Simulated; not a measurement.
## How far is this Hf₃TiO₃ from the hull?

These are results of DFT PBE, scalar-relativistic, plane waves, PAW, not measurements. All cells share a 420 eV cutoff and Γ-centred k meshes spaced about 0.3 Å⁻¹ or finer (0.25 for metals, 2π included). No spin polarisation.

The zero of energy is the elements' standard structures at the same level (O₂ as a molecule); no fitted shifts are applied.

Temperature and zero-point effects are left out. These runs have no spin–orbit coupling, which can matter for Hf. A magnetic state wasn't ruled out in cells without spin, among them Hf3TiO3 P4mm.

The competitors are the elements and 21 reference phases of this chemical system (from databases or known types, among them HfO2, HfTi, HfTi3, HfTiO4, Ti10O13, Ti2O, Ti2O3, Ti3O), relaxed at the same level; some compounds that the part of the Crystallography Open Database at hand lists (Ti9O17) aren't among them, so the margin is a lower bound.

The candidate was reached from: random cell.

```
Hf Ti O
1.0
     4.27256    0.00000    0.00000
     0.00000    4.27256    0.00000
     0.00000    0.00000    5.16566
Hf Ti O
3 1 3
Direct
  0.50000 0.00000 0.40541
  0.00000 0.50000 0.40541
  0.50000 0.50000 0.95202
  0.00000 0.00000 0.94327
  0.00000 0.00000 0.53227
  0.50000 0.00000 0.83649
  0.00000 0.50000 0.83649
```

Q: Is it stable, and against what?

A: Not stable. Its formation energy is -2.031 eV/atom. The lowest competing mixture at this composition is this:

| phase | space group | source | share of atoms | ΔE_f (eV/atom) |
| --- | --- | --- | --- | --- |
| Hf | - | element | 0.2381 | -0.0012 |
| HfO2 | P2_1/c (No. 14) | Materials Project | 0.5714 | -3.461 |
| Ti3O | P-31c (No. 163) | Materials Project | 0.1905 | -1.397 |

The lowest database cell of Hf (-0.0012) lies slightly below the reference, hence the non-zero entry.

The mixture lies at -2.244 eV/atom, and the candidate lies at least 0.21 eV/atom above it. The candidate matches no cell in the subsets of the Crystallography Open Database and the Materials Project at hand. A phase this far over the hull is unlikely to be made.
